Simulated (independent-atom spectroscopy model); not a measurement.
Simulated: specular X-ray reflectivity by Parratt recursion with Névot-Croce roughness and Henke factors; no beam divergence or background; θ is the grazing angle of incidence, not 2θ. Photon energy 8047.8 eV (λ = 1.5406 Å).

Q: A film of CeO₂ lies on Al₂O₃ (density 3.95 g/cm³, roughness 0.37 nm). What thickness, density and surface roughness give this curve?

(θ (°), log₁₀ R): (0.100, -0.04), (0.150, -0.06), (0.200, -0.09), (0.250, -0.13), (0.300, -0.22), (0.350, -0.48), (0.400, -1.15), (0.450, -1.31), (0.500, -1.50), (0.550, -2.01), (0.600, -2.08), (0.650, -2.03), (0.700, -2.31), (0.750, -2.72), (0.800, -2.62), (0.850, -2.56), (0.900, -2.81), (0.950, -3.19), (1.000, -3.09), (1.050, -2.98), (1.100, -3.16), (1.150, -3.54), (1.200, -3.50), (1.250, -3.34), (1.300, -3.44), (1.350, -3.79), (1.400, -3.88), (1.450, -3.68), (1.500, -3.70), (1.550, -3.97), (1.600, -4.21), (1.650, -4.01), (1.700, -3.94), (1.750, -4.13), (1.800, -4.44), (1.850, -4.34), (1.900, -4.20), (1.950, -4.30), (2.000, -4.59), (2.050, -4.65)

A: The curve was made with thickness 20 nm, density 6.55 g/cm³ and roughness 0.24 nm. In a fit the fringe spacing fixes the thickness, the fringe contrast, and the critical angle where the film's is the higher one, the density, and the decay at high angle the roughness. Three successive clear minima on this grid, from 1.4° to 1.8°, give λ/(2Δsin θ) ≈ 22 nm without a refraction correction.
